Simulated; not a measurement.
NdBr₃ and its competing phases

The calculation used an electronic-structure code, DFT PBE, scalar-relativistic, plane waves, PAW, and for the lanthanide a 4f-in-core norm-conserving potential. No spin polarisation.

The zero of energy is the elements' standard structures at the same level; no fitted shifts are applied. The references include crystalline Br.

These are static total energies at zero pressure. Weakly bound directions are ill-defined at this level, which has no dispersion term (Pmmn, Cmcm), and this can change margins and order among such cells. The reference form of Br is held partly by dispersion forces, which this level lacks.

The competitors are the elements and 1 reference phase of this chemical system (from databases or known types: NdBr3), relaxed at the same level; other known phases may be missing.

The candidate was reached from: SmAu3 type (Pmmn).

```yaml
crystal:
  lattice:
    - [4.11658, 0.00000, 0.00000]
    - [0.00000, 9.28850, 0.00000]
    - [0.00000, 0.00000, 7.78926]
  atoms:
    - { symbol: Nd, position: [0.00000, 0.00000, 0.01673] }
    - { symbol: Nd, position: [0.50000, 0.50000, 0.98327] }
    - { symbol: Br, position: [0.50000, 0.00000, 0.28157] }
    - { symbol: Br, position: [0.00000, 0.50000, 0.71843] }
    - { symbol: Br, position: [0.00000, 0.31758, 0.17238] }
    - { symbol: Br, position: [0.00000, 0.68242, 0.17238] }
    - { symbol: Br, position: [0.50000, 0.81758, 0.82762] }
    - { symbol: Br, position: [0.50000, 0.18242, 0.82762] }
```

Q: Is it stable, and against what?

A: Too close to call. Its formation energy is -1.902 eV/atom. The lowest competing phase at this composition is this:

```csv
phase,space group,source,share of atoms,ΔE_f (eV/atom)
NdBr3,Cmcm (No. 63),Materials Project,1.0000,-1.903
```

The candidate lies level with this phase within the noise. The candidate matches no cell in the subsets of the Crystallography Open Database and the Materials Project at hand.

The lanthanide is trivalent by construction, without f bands, f moments or other valences. The reference runs of the other elements, and any phases without the lanthanide, used 420 eV, which shifts energies against them by under 10 meV/atom. The lanthanide's reference is the lowest of its hcp, dhcp and fcc cells.
